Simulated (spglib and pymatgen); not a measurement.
This cell was written in a non-standard basis with a shifted origin.

```
PdI2
1.0
    0.00000     7.98467    -3.88367
    0.00000     0.00000     3.88367
    7.00015     7.98467     3.88367
I Pd
4 2
Cartesian
  3.20320   5.45720   1.55937
  6.70327  15.18780   3.50121
  0.44780   3.21080   1.55937
  3.94787   9.44954   3.50121
  5.32557   8.32633   5.44304
  1.82550   4.33400   3.50121
```

**Question.** What is the symmetry of this crystal? Give space group, standard cell and sites.

**Answer.** Orthorhombic, point group mmm, Pearson symbol oP6; the primitive cell holds 6 atoms. Sites, in one of the equivalent choices of origin:

Space group Pnnm (No. 58); a = 7.0001 Å, b = 7.9847 Å, c = 3.8837 Å, α = β = γ = 90.00°

```csv
atom,site,symmetry,x,y,z
Pd,2a,..2/m,0.0000,0.0000,0.0000
I,4g,..m,0.3032,0.3593,0.0000
```

Structure: Materials Project mp-569017, relaxed with DFT. Analysis: spglib and pymatgen, 0.01 Å.
